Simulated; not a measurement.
**Is this La4TaO stable against decomposition?**

Computed with DFT PBE, scalar-relativistic, plane waves, PAW. Settings: cutoff 420 eV, Γ-centred meshes spaced at most about 0.3 Å⁻¹, and about 0.25 Å⁻¹ or finer for metals (2π included), Gaussian smearing. No spin polarisation.

The zero of energy is the elements' standard structures at the same level (O₂ as a molecule); no fitted shifts are applied.

These are static total energies at zero pressure. Spin–orbit coupling, which can matter for Ta, is left out. O stands nearly free of neighbours here, and without spin polarisation the energy of such atoms comes out too high. A magnetic state wasn't ruled out in cells without spin, among them La4TaO P4/mmm.

The competitors are the elements and 13 reference phases of this chemical system (from databases or known types, among them La2O3, La3TaO7, LaO, LaO2, LaTa7O19, LaTaO4, Ta2O3, Ta2O5), relaxed at the same level; some compounds that the Crystallography Open Database lists (LaTa3O9, Ta2O, Ta3O8) aren't among them, so the margin is a lower bound.

The candidate was reached from: KAlF4 type (P4/mmm).

```
La Ta O
1.0
     5.39650    0.00000    0.00000
     0.00000    5.39650    0.00000
     0.00000    0.00000    9.32114
La Ta O
4 1 1
Direct
  0.50000 0.50000 0.81932
  0.50000 0.50000 0.18068
  0.50000 0.00000 0.50000
  0.00000 0.50000 0.50000
  0.50000 0.50000 0.50000
  0.00000 0.00000 0.00000
```

Q: Is it stable, and against what?

A: Not stable. Its formation energy is 0.987 eV/atom. The lowest competing mixture at this composition is this:

| phase | space group | source | share of atoms | ΔE_f (eV/atom) |
| --- | --- | --- | --- | --- |
| La | - | element | 0.5556 | 0.000 |
| Ta | - | element | 0.1667 | -0.0011 |
| La2O3 | Ia-3 (No. 206) | COD | 0.2778 | -3.419 |

The lowest database cell of Ta (-0.0011) lies slightly below the reference, hence the non-zero entry.

The mixture lies at -0.950 eV/atom, and the candidate lies at least 1.94 eV/atom above it. The candidate matches no cell in the subsets of the Crystallography Open Database and the Materials Project at hand. The margin is far too high for a likely synthesis.
